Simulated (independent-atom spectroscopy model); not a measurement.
Simulated ion backscattering from a thin film (Rutherford cross sections with L'Ecuyer screening, mean atomic weights, no energy loss or resonances); ideal resolution, and atoms about as light as the ion give no peak. Conditions: 2 MeV ⁴He ions, scattering angle 160°.

Problem. Which composition gives this spectrum?

```csv
energy (keV),relative intensity
1146,1.1
1615,17.2
1820,100.0
```

In this model the signal per atom, relative to the largest, is 0.0426 for the peak at 1146, 0.229 for the peak at 1615, 1.00 for the peak at 1820.

A. Ho₄Si₃Ge
B. Ho₂Si₃Ge₂
C. Ho₂SiGe
D. Ho₄SiGe₃

Solution. D. Assignments: 1146 Si, 1615 Ge, 1820 Ho. Intensity over signal per atom gives Si 1.1/0.0426 ≈ 25, Ge 17.2/0.229 ≈ 75, Ho 100.0/1.00 ≈ 100, in the ratio 1 : 3 : 4.
